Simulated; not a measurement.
**Polymorphs of Nd₂AlO**

Level of theory: DFT PBE, scalar-relativistic, plane waves, PAW, and for the lanthanide a 4f-in-core norm-conserving potential. All cells share a 660 eV cutoff and Γ-centred k meshes spaced at most about 0.3 Å⁻¹ (about 0.25 or finer for metals, 2π included). No spin polarisation.

Formation energies are uncorrected and refer to the elements' standard structures at the same level (O₂ as a molecule).

All energies are static (0 K, no zero-point motion). Only the structures computed here compete, so a lower one can exist. In P-6m2, P4/mmm at 20.0 Å³/atom, P6/mmm at 21.9 Å³/atom, P4/mmm at 21.5 Å³/atom, P6/mmm at 26.4 Å³/atom an odd number of valence electrons (the lanthanide is held trivalent, its 4f shell in the core) allows no gap without spin; another valence of the lanthanide, a larger cell or a magnetic state could open one.

Invented guesses were relaxed alike, and ends that match in structure were merged. ΔE counts from the first row. Coordination counts Al or Nd atoms around O (for each partner element, those within 1.25 times its shortest distance or 1.15 times the sum of covalent radii, where it is the nearest in units of that sum or under 1.3; a plus sign parts groups by distance over the sum of covalent radii). The ends were matched against large subsets of the Crystallography Open Database and the Materials Project, so a missing match doesn't prove that a structure is unreported.

```
#                             reached from  type and space group  atoms  Å³/atom  coordination  ΔE (meV/atom)  gap on mesh (eV)  in databases
1                     NbInSe2 type (P-6m2)       P-6m2 (No. 187)      4     21.8           O 6              0              0.00      no match
2                    Ca2TlCd type (P4/mmm)      P4/mmm (No. 123)      4     20.0           O 8            104              0.00      no match
3                     Na2LiN type (P6/mmm)      P6/mmm (No. 191)      4     21.9         O 2+6            489              0.00      no match
4                    ErIn2Sn type (P4/mmm)      P4/mmm (No. 123)      4     21.5           O 8            503              0.00      no match
5                              random cell       Fd-3m (No. 227)      8     34.7           O 4            540              0.00      no match
6  NaLi2N type (Cmmm), changed on relaxing      P6/mmm (No. 191)      4     26.4           O 2            923              0.00      no match
```

The lowest: Space group P-6m2 (No. 187), hexagonal, a = 3.493 Å, c = 8.250 Å. Nd has 3 O at 2.59 Å, 3 Al at 3.21 Å, 1 Nd at 3.24 Å and 6 Nd at 3.49 Å; Al has 6 Nd at 3.21 Å and 6 Al at 3.49 Å; O is surrounded by 6 Nd at 2.59 Å. Its energy over the elements is −1.21 eV/atom. A negative formation energy is needed for stability but isn't enough: competing phases decide. An observed structure of this formula, if there is one, may be missing.

```xyz
4
Lattice="3.4926 0.0000 0.0000 -1.7463 3.0247 0.0000 0.0000 0.0000 8.2496" Properties=species:S:1:pos:R:3 pbc="T T T"
Nd    0.0000    0.0000    6.6277
Nd    0.0000    0.0000    1.6219
Al    1.7463    1.0082    4.1248
O     1.7463    1.0082    0.0000
```

The second: Space group P4/mmm (No. 123), tetragonal, a = 3.182 Å, c = 7.902 Å. Nd has 4 O at 2.76 Å, 5 Nd at 3.18–3.20 Å and 4 Al at 3.25 Å; Al is surrounded by 4 Al at 3.18 Å and 8 Nd at 3.25 Å; O is surrounded by 8 Nd at 2.76 Å and 4 O at 3.18 Å. Counting Al or Nd atoms around O, the first has O 6 and the second has O 8. Cells relaxed within their symmetry can be saddle points.

```cif
data_structure
_symmetry_space_group_name_H-M 'P4/mmm'
_symmetry_Int_Tables_number 123
_cell_length_a 3.1820
_cell_length_b 3.1820
_cell_length_c 7.9024
_cell_angle_alpha 90.000
_cell_angle_beta 90.000
_cell_angle_gamma 90.000
_cell_volume 80.02
loop_
_atom_site_label
_atom_site_type_symbol
_atom_site_symmetry_multiplicity
_atom_site_Wyckoff_symbol
_atom_site_fract_x
_atom_site_fract_y
_atom_site_fract_z
_atom_site_occupancy
Nd1 Nd 2 g 0.00000 0.00000 0.70276 1
Al1 Al 1 c 0.50000 0.50000 0.00000 1
O1 O 1 d 0.50000 0.50000 0.50000 1
```

Some types were kept out of the candidates beforehand, so the set may lack a known form.

The lanthanide is trivalent by construction, without f bands, f moments or other valences. The reference runs of the other elements, and any phases without the lanthanide, used 420 eV, which shifts energies against them by under 10 meV/atom. The lanthanide's reference is the lowest of its hcp, dhcp and fcc cells.
